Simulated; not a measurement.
**Data sheet: CuI (DFT)**

CuI:
```
CELL_PARAMETERS angstrom
     12.35976     0.00000     0.00000
      0.00000     3.95782     0.00000
      0.00000     0.00000     3.95805
ATOMIC_POSITIONS crystal
  Cu 0.25000 0.25000 0.25011
  Cu 0.25000 0.75000 0.75011
  Cu 0.75000 0.75000 0.74989
  Cu 0.75000 0.25000 0.24989
  I  0.88543 0.25000 0.74988
  I  0.61457 0.75000 0.24988
  I  0.11457 0.75000 0.25012
  I  0.38543 0.25000 0.75012
```

Space group P4/nmm (No. 129); conventional cell a = 3.9579 Å, b = 3.9579 Å, c = 6.1799 Å, α = 90.00°, β = 90.00°, γ = 90.00°.

Method: LDA in a plane-wave PAW code. Geometry: relaxed at this level of theory. Other levels are named where they apply.

Cell and energy:

```json
{
 "volume_per_atom": "24.20 Å³",
 "density": "6.53 g/cm³",
 "Formation energy from the elements (no fitted shifts)": "-0.10 eV/atom"
}
```

Electronic structure:

```json
{
 "band_gap": "1.49 eV (direct)",
 "valence_band_maximum": "at Γ",
 "conduction_band_minimum": "at Γ",
 "electron_effective_mass": "0.17, 0.17, 0.21 mₑ (principal values)"
}
```

Mechanics:

```json
{
 "Bulk modulus (Birch–Murnaghan fit)": "20.8 GPa",
 "Pressure derivative B′": "11.5"
}
```

Phonons:

```json
{
  "Highest zone-centre frequency (without LO–TO term)": "175 cm⁻¹",
  "zone_centre_stability": "unstable, softest mode 18i cm⁻¹"
}
```

The cell is a constructed one: a structure type filled with these elements; the Crystallography Open Database copy checked does not list it. It is not the phase usual at ambient conditions (space group No. 216). The cell was relaxed with LDA under the symmetry of its start; phonons show weakly imaginary modes. The run is not spin-polarised. A crystal of weakly bound layers computed without a dispersion correction: the cell and the soft elastic constants depend strongly on that. Point labels and valley counts follow the cell and symmetry of the run, lower than the named group. The references are the lowest solids computed at this level, not always the standard phases. Spin–orbit coupling is left out wherever it is not named.

Potentials: the earlier of the program's two PAW sets. The files were generated under PBE; for other functionals the program regenerates the frozen cores, and for LDA and PBEsol the local potential too.
